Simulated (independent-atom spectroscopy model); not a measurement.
LiMgVO₄: photoelectron survey

Material: LiMgVO₄, density 3.211 g/cm³ (from a cell in the Crystallography Open Database). Peak areas are calculated for a homogeneous solid (computed cross sections, dipole angular factors, TPP-2M paths, tabulated binding energies of the elements, no chemical shifts). The TPP-2M gap parameter is set to 0, which shortens the paths if the solid is an insulator. Listed are full shells bound by more than 14 eV, with kinetic energy above 150 eV and area above 1 % of the strongest (a doublet is listed only if both partners pass the cuts on binding and kinetic energy, and then whole if its stronger partner passes 1 %); Auger lines and the 2s levels of N, O and F are left out, and shallow levels are bands in real solids.

Input settings:

```yaml
task: "xps"
elements: ["Li", "Mg", "V", "O"]
counts: [1, 1, 1, 4]
density: 3.211   # g/cm^3
photon_energy: 1486.7   # eV
source_analyser_angle: 54.7   # deg
valence_electrons: 32
tpp_gap_parameter: 0.0   # eV
```

Conditions: photon energy 1486.7 eV, 54.7° between source and analyser.

```
binding energy (eV)  assignment  relative intensity
               37.2        V 3p                11.7
               49.3       Mg 2p                 3.9
               66.3        V 3s                 6.3
               88.6       Mg 2s                 6.6
              512.1     V 2p3/2                54.1
              519.8     V 2p1/2                27.8
              532.0        O 1s               100.0
              626.7        V 2s                28.6
             1303.0       Mg 1s                32.9
```

No peak is listed for Li: its lines are not excited, lie outside the range or fall under the cut.
